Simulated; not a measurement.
Ga2PN in space group P3m1 (No. 156; Ga on 1a, Ga on 1c, P on 1a, N on 1c), r²SCAN (plane waves, PAW), all energies at zero smearing, with the estimated change up to a 700 eV cutoff added, with one set of potentials and settings (totals compare only within such a set). Cell of 4 atoms (2 Ga, 1 P, 1 N): -8725.680 eV.

```tsv
element	reference phase	E (eV/atom)
Ga	Cmce, 4 atoms in the cell	-3790.2722
P	Cmce, 4 atoms in the cell	-759.1670
N	Pa-3, 8 atoms in the cell	-384.8341
```

Formation energy per atom, worked out: (-8725.680 − 2×(-3790.2722) − 1×(-759.1670) − 1×(-384.8341))/4 = -0.284 eV/atom (-27 kJ per mol of atoms), at 0 K, without zero-point energy or fitted corrections.

The start of the workflow was typed in or built on a structure type; neither database checked (COD, Materials Project) lists it. Whether it is the stable phase at ambient conditions was not checked. Symmetry was held in the r²SCAN relaxation; whether a distortion lowers the energy is not shown. The references are the lowest solids computed at this level, not always the standard phases (solids in place of the gases).

Potentials: the earlier of the program's two PAW sets. The files were generated under PBE; for other functionals the program regenerates the frozen cores, and for LDA and PBEsol the local potential too.
